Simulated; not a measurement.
LuPO$_{4}$ in space group I4_1/amd (No. 141; Lu on 4a, P on 4b, O on 16h) at seven volumes, DFT-r²SCAN with PAW potentials, shape and atoms relaxed at each. One row is withheld.

```tsv
V (Å³/atom)	P (GPa)	gap on the k-mesh (eV)
10.429	?	?
10.773	11.64	7.36
11.117	5.26	7.13
11.461	-0.01	6.87
11.804	-4.28	6.63
12.148	-7.64	6.40
12.492	-10.27	6.19
```

Question: Fit the shown pressures and predict the withheld one.

Answer: P = (3/2)B₀(x^(7/2) − x^(5/2))[1 + (3/4)(B′ − 4)(x − 1)] with x = (V₀/V)^(2/3). Least squares on the six rows gives V₀ = 11.459 Å³/atom, B₀ = 156 GPa, B′ = 6.20. At V = 10.429, x = 1.0648 and P = 19.64 GPa. The run itself gave 19.34 GPa.

Question: Do the same for the gap.

Answer: A parabola in y = ln(V/V₀) gives E_g = 6.87 + (-8.0)y + (0)y² eV; at y = -0.0942 that is 7.63 eV. The run gave 7.41 eV, so one smooth curve does not hold; the edges may move to other bands or points.

The workflow started from an entry of the Crystallography Open Database (COD, 298 K). Whether it is the stable phase at ambient conditions was not checked. Symmetry was held in the r²SCAN relaxation; whether a distortion lowers the energy is not shown. Spin–orbit coupling is left out wherever it is not named.

Potentials: the later of the program's two PAW sets.
